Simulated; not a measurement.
**Notes on ThSi2Os2**

```yaml
crystal:
  lattice:
    - [-2.11492, 2.11492, 4.95199]
    - [2.11492, -2.11492, 4.95199]
    - [2.11492, 2.11492, -4.95199]
  atoms:
    - { symbol: Si, position: [0.37500, 0.37500, 0.00000] }
    - { symbol: Si, position: [0.62500, 0.62500, 0.00000] }
    - { symbol: Th, position: [0.00000, 0.00000, 0.00000] }
    - { symbol: Os, position: [0.75000, 0.25000, 0.50000] }
    - { symbol: Os, position: [0.25000, 0.75000, 0.50000] }
```

Level: r2SCAN, no spin polarisation; 500 eV; 9×9×9 Γ-centred mesh; tetrahedron occupations; fixed geometry.

(1) Is it stable against the elements?

(2) Is there a gap?

(3) What does the stress say?

(4) Give the Bader charges.

Origin: a database entry at a rescaled volume. Caveats: empty levels are not fully converged; forces and stress under tetrahedra may miss the slope of the energy.

## Answers

(1) -0.80 eV an atom against the elements' usual phases (free molecules for gases, crystals otherwise, with no correction for O₂ or N₂), so it is bound against them; other compounds may still compete. Relaxing would lower it.

(2) It is a metal, with about 2.7 states/eV a cell as the mean within 0.25 eV of the Fermi level, mostly Os d (48 %) and Th d (18 %).

(3) The pressure is -5.5 GPa (compression positive), so with the atoms held at these fractions the cell would first shrink; the forces are large, so a full relaxation may end otherwise. The principal stresses -6.5, -5.1, -5.1 GPa differ, so its shape would change too.

(4) Bader charges in e: Th +1.93, Si +0.32, Os -1.28. In the mean Th gives up most and Os takes most.

The run behind this (5 atoms in its input) took 2.1 min (wall time) on one thread (processor not recorded). The program was a development build.
